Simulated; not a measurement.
The relaxed structure here is a generated cell of Nb: the first start was made by placing the elements on the sites of a structure type, and the end was not matched to a known phase here, so it may be hypothetical. Known forms of Nb include space group No. 229.

The end point of a relaxation of Nb. Space group I4₁/amd (No. 141), AFLOW prototype A_tI4_141_a (A5, as in Sn). Computed with PBE (plane waves to 420 eV, PAW, scalar-relativistic).

Space group I4₁/amd, origin choice 1 (No. 141); a = b = 5.1960 Å, c = 2.8418 Å, α = β = γ = 90.00°

```
atom  site  symmetry       x       y       z
----  ----  --------  ------  ------  ------
Nb      4a      -4m2  0.0000  0.0000  0.0000
```
(The calculation used a cell of 2 atoms; values per cell refer to that cell.)

| Item | Result |
|---|---|
| Volume per atom | 19.18 Å³ |
| Band gap | no gap (metallic) |
| Density of states at the Fermi level | about 1.2 states/eV/atom (0.05 eV Fermi–Dirac broadening, 19×19×19 k-mesh) |
| Shortest distances | Nb–Nb 2.69 Å |
| k-mesh | 19×19×19 |

Band energies at high-symmetry points (eV from the Fermi level; labels of this space group; no spin-orbit coupling), from −5 eV up to 1.1 eV:

```tsv
point	energies
Γ	-4.26 -2.49 -1.95 -1.19
X	-3.38 -3.38 -1.67 -1.67 -0.20 -0.20
M	-3.15 -3.15 -1.15 -1.15 0.61 0.61
Z	-2.57 -2.57 -1.67 -0.93 -0.01 0.10
Z0	-2.57 -2.57 -1.67 -0.93 -0.01 0.10
P	-3.09 -3.09 -2.56 -2.56 0.71 0.71
N	-3.44 -3.42 -2.03 -1.27 0.45 0.86 1.05
```

No spin polarisation in the result.

The run could not lose the symmetry of its start: the end is stationary, and may be a saddle point rather than a minimum.

All atoms sit on sites fixed by symmetry, so only the cell could relax.
